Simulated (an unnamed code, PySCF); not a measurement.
### Question
Find candidates with dipole moment 0.13 to 0.19 D (PBE/def2-TZVPD, PySCF); atomisation energy 250 to 360 kcal/mol (CCSD(T)/CBS(cc-pVQZ,cc-pV5Z) + [CCSDT(Q) - CCSD(T)]/cc-pVDZ + core + X2C, the unnamed code); mean static polarisability 16 to 21 bohr³ (PBE0/def2-TZVPD, PySCF).

### Answer
One answer among several that fit: 

```tsv
substance	dipole moment	atomisation energy	mean static polarisability	conditions
BF2 (SMILES F[B]F, multiplicity 2)	0.16 D	296.6 kcal/mol	18.4 bohr³	gas phase, geometry B3LYP-D3(BJ)/def2-TZVP; electronic, to ground-state atoms. No spin-orbit coupling
```

Stability and synthesis are not judged here.
